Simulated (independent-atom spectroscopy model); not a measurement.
Calculated for a thin film: kinematic factor at the mean atomic weight, Rutherford cross section in the laboratory frame with L'Ecuyer screening, area = atoms × cross section. Energy loss, isotope splitting and nuclear resonances are left out, resolution is ideal, and atoms about as light as the ion give no peak. Conditions: 1.5 MeV ⁴He ions, scattering angle 170°.

Q: Every element of the compound shows at least one peak. Which elements are present, and in what ratio?

```tsv
energy (keV)	relative intensity
642	10.9
1145	17.7
1245	100.0
```

In this model the signal per atom, relative to the largest, is 0.0547 for the peak at 642, 0.531 for the peak at 1145, 1.00 for the peak at 1245.

A: Rb₃CoF₆. Assignments: 642 F, 1145 Co, 1245 Rb. Intensity over signal per atom gives F 10.9/0.0547 ≈ 200, Co 17.7/0.531 ≈ 33, Rb 100.0/1.00 ≈ 100, in the ratio 6 : 1 : 3.
